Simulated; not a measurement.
Input file for the program:

Input:
```yaml
crystal:
  lattice:
    - [2.3269070539, -3.4656051607, 0.0]
    - [2.3269070539, 3.4656051607, 0.0]
    - [0.0, 0.0, 7.2089678231]
  atoms:
    - { symbol: Ag, position: [0.1070740554, 0.8929259446, 0.75] }
    - { symbol: Ag, position: [0.8929259446, 0.1070740554, 0.25] }
    - { symbol: Ag, position: [0.5, 0.5, 0.0] }
    - { symbol: Ag, position: [0.5, 0.5, 0.5] }
    - { symbol: S, position: [0.7270108072, 0.2729891928, 0.75] }
    - { symbol: S, position: [0.2729891928, 0.7270108072, 0.25] }
kpoints:
  mp_grid: { grid: [7, 7, 4] }
  band_path:
    path:
      - [[0.0, 0.0, 0.0], [-0.5, 0.5, 0.0], [-0.3627041525, 0.6372958475, 0.0]]  # Γ-Y-C_0
      - [[0.3627041525, 0.3627041525, 0.0], [0.0, 0.0, 0.0], [0.0, 0.0, 0.5], [0.3627041525, 0.3627041525, 0.5]]  # Σ_0-Γ-Z-A_0
      - [[-0.3627041525, 0.6372958475, 0.5], [-0.5, 0.5, 0.5], [-0.5, 0.5, 0.0]]  # E_0-T-Y
      - [[0.0, 0.0, 0.0], [0.0, 0.5, 0.0], [0.0, 0.5, 0.5], [0.0, 0.0, 0.5], [-0.5, 0.5, 0.5]]  # Γ-S-R-Z-T
      - [VBM, CBM]
    npoints: 10
basis: { xc_grid: 2 }
hamiltonian:
  xc: pbesol
  pseudopotentials: { kind: paw }
scf:
  n_extra_bands: 12
  convergence: { dr2_threshold: 0.0000000001 }
  occupations: { method: fixed }
checkpoint: { write: static.run }
output:
  forces: true
  stress: true
  eigenvalues: true
  cutoff_correction: 700 eV
  dos:
    e_range: [-15.0, 12.0]
    de: 0.05
    nscf_kmesh: { grid: [11, 11, 6] }
    projected: { site_lists: { cell: [Ag, S] } }
```

Output (shortened):

```
Pseudopotential: Ag, paw, valence charge 19
Pseudopotential: S, paw, valence charge 6
Functional definition: PBEsol
Crystal: 6 atoms, lattice volume = 116.268 Å³
Basis set: ecut = 420 eV, 2257 PW (Γ), exchange–correlation on 60×60×100 points (8 copies of the dense FFT grid, shifted against one another)
Bands: 56, of which v1, the nominal top of the filled ones, is band 44 counted from 1 (43 counted from 0)
Symmetry: 8 space group operations
Space group: Cmcm (ITA 63), of the structure as read, at distance tolerance 4.9e-5 Å
k-points: 48 of 196
SCF iter   1: F=—  HF=-31858.994233 eV  |F-HF|=—  |Δ(HF+E_count)|=         —  Δρ=9.03e-3  dr2=1.05e-1  ethr=1.77e-3  ⟨swp⟩=4.9  Hψ=8773  notcnv=0  defer=475
preconditioner: auto → Resta (q_TF=auto, 2.605 Å⁻¹)
SCF iter   2: F=—  HF=-31858.966443 eV  |F-HF|=—  |Δ(HF+E_count)|=   2.78e-2  Δρ=2.92e-3  dr2=1.37e-2  ethr=1.20e-4  ⟨swp⟩=2.1  Hψ=4278  notcnv=0  defer=480
SCF iter   3: F=—  HF=-31858.962996 eV  |F-HF|=—  |Δ(HF+E_count)|=   3.45e-3  Δρ=1.02e-3  dr2=1.49e-3  ethr=1.56e-5  ⟨swp⟩=2.0  Hψ=3776  notcnv=0  defer=480
SCF iter   4: F=—  HF=-31858.962723 eV  |F-HF|=—  |Δ(HF+E_count)|=   2.73e-4  Δρ=3.24e-4  dr2=1.18e-4  ethr=1.70e-6  ⟨swp⟩=2.5  Hψ=3642  notcnv=0  defer=479
SCF iter   5: F=—  HF=-31858.962741 eV  |F-HF|=—  |Δ(HF+E_count)|=   1.80e-5  Δρ=6.74e-5  dr2=5.19e-6  ethr=1.34e-7  ⟨swp⟩=2.8  Hψ=4039  notcnv=0  defer=275
SCF iter   6: F=—  HF=-31858.962689 eV  |F-HF|=—  |Δ(HF+E_count)|=   5.16e-5  Δρ=4.34e-5  dr2=2.04e-6  ethr=5.90e-9  ⟨swp⟩=2.2  Hψ=3936  notcnv=0  defer=272
SCF iter   7: F=—  HF=-31858.962689 eV  |F-HF|=—  |Δ(HF+E_count)|=   3.85e-7  Δρ=9.36e-6  dr2=1.17e-7  ethr=2.32e-9  ⟨swp⟩=2.0  Hψ=4336  notcnv=0  defer=272
SCF iter   8: F=—  HF=-31858.962689 eV  |F-HF|=—  |Δ(HF+E_count)|=   9.46e-9  Δρ=2.08e-6  dr2=6.34e-9  ethr=1.33e-10  ⟨swp⟩=2.2  Hψ=3515  notcnv=0  defer=272
SCF iter  10: F=-31858.962689 eV  HF=-31858.962689 eV  |F-HF|=3.64e-12  |Δ(HF+E_count)|=  3.64e-11  Δρ=1.26e-7  dr2=1.60e-11  ethr=1.00e-12  ⟨swp⟩=11.4  Hψ=13441  notcnv=0
SCF 1 converged in 10 iterations: F = -31858.962689 eV  dr2 = 1.60e-11
NSCF: frozen V_eff on 52 k-points
NSCF: frozen V_eff on 52 k-points
NSCF: frozen V_eff on 52 k-points
NSCF: frozen V_eff on 52 k-points
NSCF: frozen V_eff on 28 k-points
NSCF: frozen V_eff on 23 k-points
NSCF: frozen V_eff on 18 k-points
NSCF: frozen V_eff on 8 k-points
NSCF: frozen V_eff on 5 k-points
NSCF: frozen V_eff on 5 k-points
NSCF: frozen V_eff on 125 k-points
NSCF: frozen V_eff on 144 k-points
SCF converged after 10 iterations
Free energy (F): -31858.962689 eV
Harris-Foulkes:  -31858.962689 eV  (|F-HF|=3.64e-12)
Internal energy: -31858.962689 eV  (E = F + TS)
E sigma→0 (E₀):  -31858.962689 eV
Estimated correction to a cutoff of 700 eV: -0.007270 eV
Fermi energy:    11.429388 eV
--- Per-component energies (eV) ---
  E_band       = -1268.568169
  E_kinetic    = 2323.546536
  E_local      = -11415.230307  (includes V_loc(G=0)·N_el)
  E_nonlocal   = 392.369905
  E_hartree    = 5099.981799
  E_xc         = -924.057145
  E_vxc        = -1108.324824  (∫ρ·V_xc dr)
  E_paw        = -16510.618798  (= ΣΔE_a)
  E_vpaw       = -1660.894655  (= ΣTr[D̂ρ^β])
  E_aug_tail   = 0.001168  (compensation charges beyond the density's cutoff)
  E_ewald      = -10826.370702
  E_core_change = 1.414855  (= ΣΔE_core)
  E_smearing   =  0.000000  (= −TS)
  E_closure    = 0.000000  (closes the sum)
  Σ components = -31858.962689   (vs F -31858.962689, Δ=0.00e0)
  [band-id]    e_kinetic+e_local+e_nonlocal+2·e_hartree+e_vxc+e_vpaw+e_augmentation_tail = -1268.568579   (vs E_band -1268.568169, Δ=-4.09e-4)
--- Forces (eV/Å), atoms counted from 1 ---
  atom   1  Ag     0.00000000    -0.00018074     0.00000000
  atom   2  Ag     0.00000000     0.00018074     0.00000000
  atom   3  Ag     0.00000000     0.00000000     0.00000000
  atom   4  Ag     0.00000000     0.00000000     0.00000000
  atom   5  S      0.00000000     0.00121850     0.00000000
  atom   6  S      0.00000000    -0.00121850     0.00000000
  max |Σ_I F_I| component: 0.0 eV/Å
--- Stress (GPa, compression-positive) ---
        0.001798       0.000000       0.000000
        0.000000      -0.000634       0.000000
        0.000000       0.000000      -0.000064
  P = ⅓ Tr σ = 0.0004 GPa (0.004 kbar)
--- Band table (eV; the first three rows and the last of 48) ---
  k-point 0: bands = ["-79.7110", "-79.7107", "-79.6426", "-79.6424", "-43.3348", "-43.3318", "-43.2336", "-43.2094", "-43.2047", "-43.1808", "-43.1641", "-43.1597", "-43.1570", "-43.1474", "-43.1311", "-43.1306", "-2.0189", "-1.4060", "5.4797", "5.5368", …
  k-point 1: bands = ["-79.7110", "-79.7107", "-79.6425", "-79.6425", "-43.3344", "-43.3323", "-43.2316", "-43.2174", "-43.1967", "-43.1828", "-43.1639", "-43.1614", "-43.1546", "-43.1485", "-43.1310", "-43.1307", "-1.9389", "-1.5073", "5.6414", "5.7187", …
  k-point 2: bands = ["-79.7109", "-79.7109", "-79.6425", "-79.6425", "-43.3333", "-43.3333", "-43.2259", "-43.2259", "-43.1884", "-43.1884", "-43.1630", "-43.1630", "-43.1511", "-43.1511", "-43.1308", "-43.1308", "-1.7335", "-1.7335", "5.8955", "5.8955", …
  k-point 47: bands = ["-79.7108", "-79.7108", "-79.6425", "-79.6425", "-43.3337", "-43.3337", "-43.2272", "-43.2272", "-43.1877", "-43.1877", "-43.1603", "-43.1603", "-43.1568", "-43.1568", "-43.1288", "-43.1288", "-1.4325", "-1.4325", "5.7218", "5.7218", …
```

Cost: about 110 core-seconds (a rough figure) on shared cores.

The first step of the workflow began from a Materials Project structure, measured or hypothetical; the Crystallography Open Database copy checked does not list it. COD files the formula under space group No. 4, 14, so this cell is another polymorph or a model. Whether it is the stable phase at ambient conditions was not checked. The cell was relaxed with PBEsol under the symmetry of its start; whether a distortion lowers the energy is not shown. The run is not spin-polarised. Spin–orbit coupling is left out wherever it is not named.

Potentials: the later of the program's two PAW sets.

The program is a plane-wave DFT code.
